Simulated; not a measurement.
antiAuCu3-structured Cm3Rh

Computed with an electronic-structure code (plane waves, PAW, 420 eV cutoff): PBEsol, scalar-relativistic, collinear spin, Γ-centred 8×8×8 mesh, 0.05 eV Gaussian smearing; PAW files: the program's generated set soft_2.

```
CELL_PARAMETERS angstrom
4.52987 0.00000 0.00000
0.00000 4.52987 0.00000
0.00000 0.00000 4.52987
ATOMIC_POSITIONS crystal
Cm 0.00000 0.50000 0.50000
Cm 0.50000 0.50000 0.00000
Cm 0.50000 0.00000 0.50000
Rh 0.00000 0.00000 0.00000
```

The start was a prototype's sites filled with these elements, not a measured cell.

Magnetic state: ferromagnetic, site spin moments Cm 6.71; Rh 0.14 μB.

The cell is relaxed to zero pressure at this level.

Path: Γ–X–M–Γ–R–X | R–M, with Γ = (0.000, 0.000, 0.000), X = (0.000, 0.500, 0.000), M = (0.500, 0.500, 0.000), R = (0.500, 0.500, 0.500) in reciprocal vectors of the calculation's cell.

Task: Is it a metal or an insulator, and if it has a gap, where are the band edges on this path?

Result: A metal: bands cross the Fermi level.

Bands as a text map, energy in eV from the Fermi level (dashes), each leg drawn with the same width, + spin up, o spin down, # both:
```
  3.71 |  ++   oo+    + #        +  o+o   ooo +  o ++
  3.43 |      #  o++++++ #o   +# o # oo  oo  ooooo+++
  3.14 |   ++o ++##++  + o++      oo oo#oo++  o#     
  2.86 |     +  + ##+++  o++    oo ooo#o  + ooo  +o++
  2.57 |    #+++++ oo  +o       +o# ++ooo  +++ o# +  
  2.29 |   o  +++   ooooo o     o o+ +#oo+++  + #oooo
  2.00 |  o o#  +#oooooo#o#oo o#     + o #+    +++ooo
  1.71 |oooooooooo#oooooo#ooooooo###o####+oooo#oooooo
  1.43 |ooo##oooo#ooooooooooooooo#o######ooo###o#o#oo
  1.14 |###ooooooo##ooooo#oo##oo###oooo##oooooo#ooooo
  0.86 |o##oooooooo##ooo#oo##o###o    #ooooo    ##o#o
  0.57 |oooooooooooo########oooooo#ooooo##ooooooo#oo#
  0.29 |   #+##ooooo# +ooo##   +#oooooo#oo#oooooo +++
  0.00 |oo##+--+###+o#o#-####o#o-+-oooo#o#o+ooo-oo#oo
 -0.29 |++++ooooo#+o#####+++++++ +#  o#  o#o  ooo+o##
 -0.57 |    +#+++  #oooooo      #  # +#o#+++  ++#o oo
 -0.86 |      ++  o  o o+        o +++++oo ++++  +oo 
 -1.14 |      o ##+++###          #    #++#       + #
 -1.43 |       ##+++#+++#+      ++     +#+##    +++++
 -1.71 |     +##o#######+o      o###o#####o#o########
 -2.00 |    +##++##oo######     #o  ++o####++++ooo###
 -2.29 |++++#+##############+++##++++++#####++++++###
 -2.57 |++##############+#+##+#++#+++++#++##+++++####
 -2.86 |##+#######++++++#+##+#+##+#+++######+++##++++
 -3.14 |#####++#+++++++++++#####+++#####+++#####+++++
 -3.43 |o#++++#+++++++++++++#o+++#####++++++###++++++
 -3.71 |+++++  +++      +o++++++   ++++++++++++++    
 -4.00 |+++  o +            +++ o ++++     ++++      
        Γ      X      M      Γ      R      XR       M
```

Without a U the 5f levels of Cm lie too near the Fermi level, so their share of the states there, and what hangs on it, is overstated. Spin–orbit coupling, which matters for such heavy elements, is left out. The run wasn't fully tested for a lower electronic state. The program found that the saved state from which it went on wasn't the lowest. Site moments are of spin, integrated over atomic spheres. Only parallel moments were tried, so the real magnetic order may be another.

Cost: the run behind this (4 atoms in its input, 2 SCF iterations) needed 17 s of wall time on 4 threads (processor not recorded). The program was a development build.
